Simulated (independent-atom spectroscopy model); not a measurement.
TiSnSb: electron backscattering and penetration

Material: TiSnSb, density 7.402 g/cm³ (from a cell in the Crystallography Open Database). Monte Carlo simulation with 6000 electron tracks, free-atom Dirac elastic cross sections and the Joy-Luo stopping power; no straggling, secondaries or channelling.

Beam tilt 0° from the normal.

```tsv
beam (keV)	backscatter coefficient	mean exit energy / beam energy	depth holding 99 % of tracks (nm)	median deposition depth (nm)	radius holding 90 % of exits (nm)
5	0.37	0.73	150	44	72
15	0.37	0.72	820	240	430
50	0.39	0.73	5700	1700	3200
```

Run: 2.8 s of CPU time on 1 thread of Intel(R) Xeon(R) Processor @ 2.60GHz (shared host), peak memory 0.87 GiB.
